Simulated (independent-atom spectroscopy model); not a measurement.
Calculated thin-foil intensities (RBEB ionisation, xraylib yields and rates) for an ideal detector. Only a fixed set of main lines is modelled (Kα, Kβ; from Sc Lℓ, Lη, Lα, Lβ1-4,6,15, Lγ1-3; from Gd Mα and Mβ, which are rough), and Siegbahn partners within 80 eV are merged at their weighted mean. Lines under 0.5 % are left out. Conditions: 200 keV beam, spectrum up to 10 keV.

Q: Every element of the compound shows at least one peak. Which elements are present, and in what ratio?

```
energy (keV)  relative intensity
       1.037                 4.9
       1.068                 1.9
       1.188               100.0
       1.219                42.3
       1.239                40.4
       1.272                15.7
       1.291                 5.5
       1.487                27.0
       5.546                 2.7
       6.269                63.4
       6.284                0.76
       6.940                 5.5
       6.977                28.1
       7.097                 7.7
       7.116                0.62
       7.367                10.7
       8.105                 4.9
       8.413                 3.2
       9.876                84.0
```

In this model the signal per atom, relative to the largest, is 1.00 for the peak at 1.188, 0.951 for the peak at 6.269, 0.810 for the peak at 1.487.

A: Tb₂AlGe₃. Assignments: 1.037 Ge Lℓ, 1.068 Ge Lη, 1.188 Ge Lα1,2, 1.219 Ge Lβ1, 1.239 Tb Mα1,2, 1.272 Tb Mβ, 1.291 Ge Lβ3,4, 1.487 Al Kα1,2, 5.546 Tb Lℓ, 6.269 Tb Lα1,2, 6.284 Tb Lη, 6.940 Tb Lβ4, 6.977 Tb Lβ1, 7.097 Tb Lβ3, 7.116 Tb Lβ6, 7.367 Tb Lβ2,15, 8.105 Tb Lγ1, 8.413 Tb Lγ2,3, 9.876 Ge Kα1,2. Intensity over signal per atom gives Ge 100.0/1.00 ≈ 100, Tb 63.4/0.951 ≈ 67, Al 27.0/0.810 ≈ 33, in the ratio 3 : 2 : 1.
